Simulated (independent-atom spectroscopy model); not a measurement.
**Ion backscattering of DyFeO₃**

Material: DyFeO₃, density 7.837 g/cm³ (from a DFT-relaxed cell). Calculated for a thin film: kinematic factor at the mean atomic weight, Rutherford cross section in the laboratory frame with L'Ecuyer screening, area = atoms × cross section. Energy loss, isotope splitting and nuclear resonances are left out, resolution is ideal, and atoms about as light as the ion give no peak.

Conditions: 0.3 MeV ¹H ions, scattering angle 170°.

| energy (keV) | assignment | relative intensity | kinematic factor | cross section (b/sr) |
| --- | --- | --- | --- | --- |
| 233.6 | O | 4.6 | 0.7786 | 0.926 |
| 279.3 | Fe | 16.0 | 0.9309 | 9.75 |
| 292.7 | Dy | 100.0 | 0.9757 | 60.9 |
